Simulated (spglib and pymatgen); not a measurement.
## Ge: a form to analyse

The cell below is in an arbitrary setting: basis, origin, orientation and order of atoms are not standard.

```cif
data_Ge4
_chemical_formula_sum 'Ge4'
_space_group_name_H-M_alt 'P 1'
_space_group_IT_number 1
_cell_length_a 3.99759
_cell_length_b 3.99759
_cell_length_c 7.71573
_cell_angle_alpha 105.014
_cell_angle_beta 121.205
_cell_angle_gamma 60.000
loop_
_space_group_symop_operation_xyz
  'x, y, z'
loop_
_atom_site_label
_atom_site_type_symbol
_atom_site_fract_x
_atom_site_fract_y
_atom_site_fract_z
_atom_site_occupancy
Ge1 Ge 0.93327 0.32487 0.33190 1
Ge2 Ge 0.09993 0.99154 0.83190 1
Ge3 Ge 0.30747 0.32487 0.70610 1
Ge4 Ge 0.47413 0.99154 0.20610 1
```

Problem. Reduce this cell to its standard setting and name the space group.

Solution. Hexagonal, point group 6/mmm, Pearson symbol hP4; the primitive cell holds 4 atoms. Sites, in one of the equivalent choices of origin:

Space group P6₃/mmc (No. 194); a = 3.998 Å, b = 3.998 Å, c = 6.599 Å, α = 90.00°, β = 90.00°, γ = 120.00°

```csv
atom,site,symmetry,x,y,z
Ge,4f,3m.,0.6667,0.3333,0.0629
```

The structure is the DFT-relaxed one (GGA, GGA+U or r2SCAN) of Materials Project entry mp-1007760. Worked out with spglib and pymatgen to 0.01 Å.
